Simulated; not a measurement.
ZnS (rock salt, Fm-3m) at seven volumes, DFT-PBE with PAW potentials, scaled uniformly. One row is withheld.

| V (Å³/atom) | P (GPa) |
|---|---|
| 15.123 | 10.04 |
| 15.621 | 6.12 |
| 16.120 | 2.81 |
| 16.618 | 0.00 |
| 17.117 | -2.38 |
| 17.615 | -4.40 |
| 18.114 | ? |

Q: Fit the shown pressures and predict the withheld one.

A: P = (3/2)B₀(x^(7/2) − x^(5/2))[1 + (3/4)(B′ − 4)(x − 1)] with x = (V₀/V)^(2/3). Least squares on the six rows gives V₀ = 16.618 Å³/atom, B₀ = 86.1 GPa, B′ = 4.50. At V = 18.114, x = 0.9442 and P = -6.12 GPa. The run itself gave -6.11 GPa.

This is a known high-pressure phase of the composition, computed here at zero pressure and temperature. The cell was relaxed with PBE under the symmetry of its start; whether a distortion lowers the energy is not shown.

Potentials: the later of the program's two PAW sets.
